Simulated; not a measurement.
SrSnO₃:
```xyz
5
Lattice="4.0587 0.0000 0.0000 0.0000 4.0587 0.0000 0.0000 0.0000 4.0587" Properties=species:S:1:pos:R:3 pbc="T T T"
Sr     0.0000     0.0000     0.0000
Sn     2.0293     2.0293     2.0293
O      0.0000     2.0293     2.0293
O      2.0293     2.0293     0.0000
O      2.0293     0.0000     2.0293
```

Cartesian axes are those of the cell as given.

Task: Give the high-frequency dielectric tensor and the Born effective charge tensors of the independent atoms from DFPT, PBEsol (plane waves, PAW).

Result: 
ε∞:
```
4.33  0.00  0.00
0.00  4.33  0.00
0.00  0.00  4.33
```
Z* of atom 1 (Sr), rows: field, columns: displacement, in e:
```
2.59  0.00  0.00
0.00  2.59  0.00
0.00  0.00  2.59
```
Z* of atom 2 (Sn), rows: field, columns: displacement, in e:
```
4.27  0.00  0.00
0.00  4.27  0.00
0.00  0.00  4.27
```
Z* of atom 3 (O), rows: field, columns: displacement, in e:
```
-3.34   0.00   0.00
 0.00  -1.76   0.00
 0.00   0.00  -1.76
```

Space group Pm-3m (cubic perovskite). A made-up cell: these elements were put on the sites of a structure type; the Crystallography Open Database files this formula in space group No. 221, but the cells were not matched. Whether it is the stable phase at ambient conditions was not checked. The cell was relaxed with PBEsol under the symmetry of its start. At this level the phase is dynamically unstable (imaginary phonons). Spin–orbit coupling is left out wherever it is not named.

Potentials: the later of the program's two PAW sets.
